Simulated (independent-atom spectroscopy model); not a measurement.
# Photoelectron survey of ReS₂

Material: ReS₂, density 7.113 g/cm³ (from a DFT-relaxed cell). Simulated survey. Each area is atoms × Dirac-Hartree-Slater cross section × dipole angular factor (unpolarised light) × TPP-2M mean free path, with flat transmission and tabulated elemental binding energies, so there are no chemical shifts. The TPP-2M gap parameter is set to 0, which shortens the paths if the solid is an insulator. At this photon energy non-dipole terms are ignored and TPP-2M is extrapolated. Listed are full shells bound by more than 14 eV, with kinetic energy above 150 eV and area above 1 % of the strongest (a doublet is listed only if both partners pass the cuts on binding and kinetic energy, and then whole if its stronger partner passes 1 %); Auger lines and the 2s levels of N, O and F are left out, and shallow levels are bands in real solids.

Conditions: photon energy 2984.3 eV, 54.7° between source and analyser.

```
binding energy (eV)  assignment  relative intensity
               34.6    Re 5p3/2                 3.8
               40.5    Re 4f7/2                 8.4
               42.9    Re 4f5/2                 6.7
               45.6    Re 5p1/2                 2.0
               83.0       Re 5s                 1.9
              162.5     S 2p3/2                 3.3
              163.6     S 2p1/2                 1.7
              230.9        S 2s                 8.2
              260.5    Re 4d5/2                30.9
              273.9    Re 4d3/2                22.2
              446.8    Re 4p3/2                22.2
              518.7    Re 4p1/2                10.4
              625.4       Re 4s                 8.1
             1883.0    Re 3d5/2               100.0
             1949.0    Re 3d3/2                68.0
             2367.0    Re 3p3/2                30.6
             2472.0        S 1s                38.7
             2682.0    Re 3p1/2                 8.0
```

Question: How do the shares of the listed intensity compare with the atomic fractions?

Answer: Re: 86.2 % of the intensity, 33.3 % of the atoms; S: 13.8 % of the intensity, 66.7 % of the atoms. Subshell cross sections and mean free paths differ from peak to peak.
